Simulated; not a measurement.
## Profile along the B–P line in hypothetical BP (space group Pnma)

hypothetical BP (space group Pnma)

```xyz
8
Lattice="6.2902 0.0000 0.0000 0.0000 3.2384 0.0000 0.0000 0.0000 5.3902" Properties=species:S:1:pos:R:3 pbc="T T T"
B      4.1617     2.4288     4.8455
B      5.2736     0.8096     2.1504
B      2.1285     0.8096     0.5447
B      1.0166     2.4288     3.2398
P      2.1306     2.4288     4.8128
P      1.0145     0.8096     2.1177
P      4.1595     0.8096     0.5773
P      5.2757     2.4288     3.2724
```

Fields along a shortest B–P line of a (100) plane (1.97 Å), from B to P, interpolated on the slice's grid (step about 0.3 Å). Level of theory: PBE (plane waves to 420 eV, PAW, scalar-relativistic). k mesh 5×10×6. These are valence fields of a PAW run, semicore shells included where kept as valence: close to a nucleus they are smooth pseudo fields. BP was placed on the given prototype; in this space group it isn't among the measured cells at hand, so it is a hypothetical phase, unless it forms under other conditions; the measured ambient cells at hand have space group No. 216. BP was relaxed with its symmetry unable to fall.

```tsv
distance from B (Å)	valence electron density (e/Å³)	electron localisation function
0.00	0.24	x
0.20	0.40	x
0.39	0.75	x
0.59	0.86	0.78
0.79	0.85	0.94
0.98	0.88	0.95
1.18	0.93	0.95
1.38	0.85	0.79
1.58	0.47	x
1.77	0.10	x
1.97	0.03	x
```

x: too close to a nucleus for the ELF to mean much.

Density on the B–P line (1.97 Å) at its midpoint: 0.88 e/Å³. ELF at that point: 0.95. ELF maximum in the middle third of the B–P line: 0.95, 1.1 Å from B.
